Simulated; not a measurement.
TiGe₂:
```cif
data_Ge4Ti2
_chemical_formula_sum 'Ti2 Ge4'
_space_group_name_H-M_alt 'P 1'
_space_group_IT_number 1
_cell_length_a 6.09930
_cell_length_b 5.02463
_cell_length_c 4.94518
_cell_angle_alpha 75.432
_cell_angle_beta 52.875
_cell_angle_gamma 51.694
loop_
_space_group_symop_operation_xyz
  'x, y, z'
loop_
_atom_site_label
_atom_site_type_symbol
_atom_site_fract_x
_atom_site_fract_y
_atom_site_fract_z
_atom_site_occupancy
Ti1 Ti 0.75000 0.75000 0.75000 1
Ti2 Ti 0.50000 0.50000 0.50000 1
Ge1 Ge 0.08085 0.41915 0.08085 1
Ge2 Ge 0.41915 0.08085 0.41915 1
Ge3 Ge 0.16915 0.83085 0.16915 1
Ge4 Ge 0.83085 0.16915 0.83085 1
```

Relaxed with PBEsol.

Q: Decompose the optical modes at the zone centre into irreducible representations, and say which are infrared and Raman allowed.

A: Point group mmm: Γ_opt = Ag + Au + 3B1g + 2B1u + 2B2g + B2u + 3B3g + 2B3u. Infrared: B1u, B2u, B3u. Raman: Ag, B1g, B2g, B3g.

Q: Assign frequencies (DFPT, PBEsol in a plane-wave PAW code).

A: B3u 94, B2g 131, B3g 142, B1g 148, Ag 148, B1u 152, B3g 183, Au 189, B2g 209, B1g 221, B2u 227, B3u 256, B3g 279, B1u 303, B1g 316 cm⁻¹.

Subscripts of B labels follow the axes of the standard setting.

Space group Fddd. The first step of the workflow began from a Materials Project structure, measured or hypothetical; the Crystallography Open Database files this formula in space group No. 70, but the cells were not matched. Whether it is the stable phase at ambient conditions was not checked. Symmetry was held in the PBEsol relaxation; of distortions, only those at the zone centre were tested. The run is not spin-polarised. As this level gives no gap, phonon frequencies hold no LO–TO term and depend on the k-mesh and smearing (Fermi–Dirac, 0.1 eV here).

Potentials: the later of the program's two PAW sets.
